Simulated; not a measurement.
SiGe (CsCl type), relaxed and computed with several functionals (plane waves, PAW). Much of their spread follows the volume that each gives.

```tsv
functional	V (Å³/atom)	B₀ by P(V) fit (GPa)
PBE	17.03	73.1
PBEsol	16.34	85.1
LDA	16.08	?
r²SCAN	16.62	77.3
```

Fit a straight line to ln B₀ against ln V and predict the withheld value.

Least squares on the 3 shown rows: ln B₀ = -3.58 × ln V + (14.432), with a scatter of 2 %. For LDA this gives 89.0. The run itself gave 87.0, a miss slightly larger than the scatter.

Constructed cells (a structure type filled with these elements, in neither database checked): SiGe, CsCl type. Unstable at this level: SiGe, CsCl type with PBE; SiGe, CsCl type with PBEsol; SiGe, CsCl type with LDA. All cells were relaxed under the symmetry of their starts (and spin orders); stability against distortions was not tested throughout. Scalar-relativistic: spin–orbit coupling is off unless named, which matters more the heavier the elements.

Potentials: the later of the program's two PAW sets.

The program is a plane-wave DFT code.
